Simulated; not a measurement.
MnF2 in space group Pbcn (No. 60; Mn on 4c, F on 8d), the unnamed program at the PBEsol level (PAW). The conduction-band minimum lies at Γ, with 1 equivalent valley. Second derivatives d²E/dk² of the lowest band at one valley (eV·Å²), along Cartesian directions:

```csv
direction,d²E/dk²
[100],14.86
[010],14.96
[001],14.71
[110],14.91
[101],15.04
[011],14.83
```

**Question.** Find the principal effective masses, the density-of-states mass and the conductivity mass.

**Answer.** Off-diagonal terms follow from H_xy = H[110] − (H_xx + H_yy)/2, and m*/mₑ = 7.620 eV·Å² over each eigenvalue: 0.51, 0.51, 0.52. One valley's DOS mass (m₁m₂m₃)^(1/3) = 0.51, conductivity mass 3/(Σ 1/mᵢ) = 0.51 mₑ.

**Question.** What effective density of states Nc follows at 300 K for parabolic valleys?

**Answer.** Nc = 2.509e19 × 1 × (0.51)^(3/2) ≈ 9.1e18 cm⁻³.

**Question.** With the computed static dielectric constant 9.93 (mean of the diagonal), estimate a hydrogenic donor's binding energy and radius.

**Answer.** E = 13.606 eV × 0.51/9.93² ≈ 70 meV; a = 0.529 Å × ε/m* ≈ 10 Å. Semilocal masses tend to be too small when the gap is underestimated.

The workflow started from a Materials Project entry (that database holds measured and hypothetical structures alike); the Crystallography Open Database copy checked does not list it. COD files the formula under space group No. 136. Its standing as an ambient phase is unchecked. The PBEsol relaxation kept the symmetry of its start, as lowered by the spin order; its stability against distortions is not shown here. Magnetic state: antiferromagnetic, chosen from 4 collinear starts compared on coarse meshes (ties went to the first, and starts can fall back to one state), not a proven ground state. No Hubbard U is applied. Point labels and valley counts follow the cell and symmetry of the run, lower than the named group.

Potentials: the earlier of the program's two PAW sets. The files were generated under PBE; for other functionals the program regenerates the frozen cores, and for LDA and PBEsol the local potential too.
